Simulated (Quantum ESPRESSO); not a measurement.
Band energies of GaP at -3 % isotropic strain

```
GaP
1.0
    3.71975     0.00000     0.00000
   -1.85988     3.22140     0.00000
    0.00000     0.00000     6.12734
P Ga
2 2
Direct
  0.66667   0.33333   0.87377
  0.33333   0.66667   0.37377
  0.66667   0.33333   0.50023
  0.33333   0.66667   0.00023
```

PBE (stringent potentials; pw.x of Quantum ESPRESSO, ONCV potentials, scalar-relativistic); path ΓMKΓALHA,LM,KH; energies in eV from the valence-band maximum.

```csv
k (1/Å),point,band 22,band 23,band 24,band 25,band 26,band 27,band 28,band 29
0.00,Γ,-1.42,-1.42,-0.22,0.00,0.00,1.61,2.64,3.57
0.33,,-3.33,-2.00,-1.90,-0.66,-0.40,2.30,3.33,4.13
0.76,,-5.29,-4.93,-2.98,-2.36,-1.24,1.50,3.24,3.90
0.98,M,-6.05,-4.74,-3.12,-2.87,-1.37,1.37,3.12,3.76
1.09,,-6.04,-4.73,-3.35,-2.88,-1.62,1.74,3.39,3.45
1.54,K,-6.48,-5.32,-3.57,-3.57,-3.28,1.87,5.45,5.45
1.85,,-5.32,-4.52,-4.51,-2.58,-2.44,2.53,4.38,4.71
2.25,,-3.81,-2.76,-2.28,-0.87,-0.83,3.04,3.22,3.80
2.66,Γ,-1.42,-1.42,-0.22,0.00,0.00,1.61,2.64,3.57
3.05,,-3.09,-1.06,-1.06,-0.53,-0.53,2.07,2.85,4.05
3.18,A,-4.29,-0.81,-0.81,-0.81,-0.81,2.43,2.43,4.39
3.47,,-4.37,-2.17,-2.17,-1.25,-1.25,3.01,3.01,4.54
3.76,,-5.61,-2.79,-2.79,-1.97,-1.97,2.19,2.19,4.12
4.15,L,-7.26,-2.45,-2.45,-2.40,-2.40,1.72,1.72,2.89
4.49,,-7.18,-3.97,-3.97,-2.08,-2.08,2.46,2.46,4.58
4.72,H,-7.20,-4.52,-4.52,-1.98,-1.98,2.57,2.57,4.73
4.90,,-7.00,-4.20,-4.20,-2.09,-2.09,2.63,2.63,4.95
5.28,,-5.34,-2.72,-2.72,-2.49,-2.49,3.32,3.32,4.56
5.56,,-4.35,-2.06,-2.06,-1.30,-1.30,3.33,3.33,4.05
5.84,A,-4.29,-0.81,-0.81,-0.81,-0.81,2.43,2.43,4.39
5.84,L,-7.26,-2.45,-2.45,-2.40,-2.40,1.72,1.72,2.89
6.15,,-6.40,-4.17,-3.00,-2.44,-1.61,1.51,2.12,3.90
6.35,M,-6.05,-4.74,-3.12,-2.87,-1.37,1.37,3.12,3.76
6.35,K,-6.48,-5.32,-3.57,-3.57,-3.28,1.87,5.45,5.45
6.46,,-6.57,-5.29,-3.42,-3.42,-3.36,2.02,5.09,5.09
6.87,H,-7.20,-4.52,-4.52,-1.98,-1.98,2.57,2.57,4.73
```

The PBE gap is indirect, 1.37 eV, from Γ to M; the smallest direct gap is 1.61 eV.

Spin-orbit splittings are left out.

Geometry strained from the cell relaxed with PBEsol, atoms relaxed again.

This is not the ordinary phase of the substance; no match was found in the copy of COD used, and its stability was not checked.
